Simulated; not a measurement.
With the unnamed program at the PBE level (PAW), Re in the dhcp (α-La type) structure (P6_3/mmc) relaxes to a = 2.776 Å, c = 8.957 Å. Re on 2a has 12 nearest neighbours from 2.75 Å (cuboctahedral); Re on 2c has 12 nearest neighbours from 2.75 Å (anticuboctahedral).

Electronic character: metallic (no gap). Gap from PBE with spin–orbit coupling: none (metallic).

An equation-of-state fit gives a bulk modulus of 364 GPa. The highest mode at Γ lies at 171 cm⁻¹.

The cell is a constructed one: a structure type filled with these elements. Its sites differ from those of the usual phase in this space group: another stacking or structure type. The PBE relaxation kept the symmetry of its start; of distortions, only those at the zone centre were tested. No spin polarisation was allowed. As this level gives no gap, phonon frequencies hold no LO–TO term and depend on the k-mesh and smearing (Fermi–Dirac, 0.1 eV here). Axis ratios of metals converge slowly with the k-mesh, so a and c are less sure than the volume. Scalar-relativistic: spin–orbit coupling is off unless named, which matters more the heavier the elements.

Potentials: the later of the program's two PAW sets.
